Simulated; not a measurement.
The cell whose phonons are given is a generated cell of Ag: the first start was made by placing the elements on the sites of a structure type, and the end was not matched to a known phase here, so it may be hypothetical. Known forms of Ag include space group No. 225.

Phonons of a relaxed structure of Ag by density-functional perturbation theory (low response-accuracy setting, no LO–TO term) at Γ and zone-boundary points with q components 0 or ½ of the primitive reciprocal vectors. Level of theory: r2SCAN (plane waves to 500 eV, PAW, scalar-relativistic). Γ-centred k-mesh 20×20×20, Fermi–Dirac smearing 0.05 eV. The values are rounded to 5 cm⁻¹; in metals and narrow-gap cells they move by 10 % and more with mesh and smearing.

```yaml
crystal:
  lattice:
    - [-1.63401, 1.63401, 1.63401]
    - [1.63401, -1.63401, 1.63401]
    - [1.63401, 1.63401, -1.63401]
  atoms:
    - { symbol: Ag, position: [0.00000, 0.00000, 0.00000] }
```

Space group Im-3m (No. 229), bcc (W type).

Q: Is this structure dynamically stable at those wavevectors?

A: It is dynamically unstable: imaginary modes at N (½, 0, 0) (25i cm⁻¹).

Q: Give the phonon wavenumbers.

A: 
| q | wavenumbers (cm⁻¹; i marks imaginary) |
|---|---|
| Γ | 0 (×3) |
| N (½, 0, 0) | 25i, 105, 165 |
| H (½, ½, ½) | 155 (×3) |

Q: The atoms are displaced along the most unstable mode at N (½, 0, 0) (largest move 0.15 Å) and cell and atoms are relaxed. What results?

A: The pattern moves Ag by 1.00 (largest amplitude of each element, relative to the largest of all) and lowers the symmetry to Cmcm (No. 63) in a cell of 2 atoms. On relaxation it does not go back: it reaches P6₃/mmc (No. 194), hcp (Mg type), 0.03 eV/atom below the parent; volume -0.7 %.

```cif
data_Ag2
_chemical_formula_sum 'Ag2'
_space_group_name_H-M_alt 'P63/mmc'
_space_group_IT_number 194
_space_group_name_Hall '-P 6c 2c'
_cell_length_a 2.90321
_cell_length_b 2.90321
_cell_length_c 4.74991
_cell_angle_alpha 90.000
_cell_angle_beta 90.000
_cell_angle_gamma 120.000
loop_
_atom_site_label
_atom_site_type_symbol
_atom_site_symmetry_multiplicity
_atom_site_Wyckoff_symbol
_atom_site_fract_x
_atom_site_fract_y
_atom_site_fract_z
_atom_site_occupancy
Ag1 Ag 2 d 0.66667 0.33333 0.25000 1
```

No spin polarisation in the result.
